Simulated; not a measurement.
## A decomposition energy, worked out: BiAsS

All numbers below come from DFT PBE, scalar-relativistic, plane waves, PAW. All cells share a 420 eV cutoff and Γ-centred k meshes spaced at most about 0.3 Å⁻¹ (about 0.25 or finer for metals, 2π included). No spin polarisation.

Energies over the elements count from the elements' standard structures at the same level, with no fitted energy shifts.

All energies are static (0 K, no zero-point motion). No dispersion correction is applied, so the spacing and binding between layers, chains or molecules are poorly described (Bi2S3 Pnma). These runs have no spin–orbit coupling, which can matter for Bi. The reference forms of As and S are held partly by dispersion forces, which this level lacks.

A trial structure of BiAsS (reached from: YPPt type (P-6m2); relaxed: space group P-6m2 (No. 187), a = 4.737 Å, c = 3.474 Å) has a formation energy of 0.339 eV/atom. At its composition the lowest mixture among the elements and 10 reference phases computed alike (others may be missing) consists of these:

```tsv
phase	source	ΔE_f (eV/atom)
Bi (solid)	element	-0.002
As (solid)	element	-0.001
Bi2S3 (Pnma)	Materials Project	-0.362
```

The lowest database cells of Bi (-0.002) and As (-0.001) lie slightly below the reference, hence the non-zero entries.

**Question.** Write the balanced decomposition and find its energy per atom, per formula unit and per mole of formula units.

**Answer.** Balancing Bi, As and S gives 3 BiAsS → Bi + 3 As + Bi2S3. The left side holds 9 atoms, and the products take 1/9 (Bi), 3/9 (As) and 5/9 (Bi2S3) of them. The mixture therefore lies at 1/9 × (-0.002) + 3/9 × (-0.001) + 5/9 × (-0.362) = -0.202 eV/atom. The reaction energy is -0.202 − (0.339) = -0.541 eV/atom. Times 3 atoms that is -1.623 eV per BiAsS, and times 96.485 it is -157 kJ per mole of BiAsS. Decomposition is downhill, so the trial structure is unstable against this mixture.
